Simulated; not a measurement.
Input:

CuCl:
```xyz
2
Lattice="0.0000 2.6787 2.6787 2.6787 0.0000 2.6787 2.6787 2.6787 0.0000" Properties=species:S:1:pos:R:3 pbc="T T T"
Cu     0.0000     0.0000     0.0000
Cl     4.0181     4.0181     4.0181
```

This is the r²SCAN-relaxed structure. x, y and z are the axes in which the lattice vectors are written.

Q: All from r²SCAN (plane waves, PAW), unless another level is named. Predict the piezoelectric stress constants (proper, relaxed ions, C/m²).

A: e14 = e25 = e36 = -0.45.

Q: And the highest zone-centre frequency (without LO–TO term)?

A: 4.67 THz.

Q: And the bulk modulus (Birch–Murnaghan fit)?

A: 56.8 GPa.

Space group F-43m (zinc blende). The cell was relaxed with r²SCAN under the symmetry of its start; phonons on a q-mesh show no instability. The run is not spin-polarised.

Potentials: the later of the program's two PAW sets.
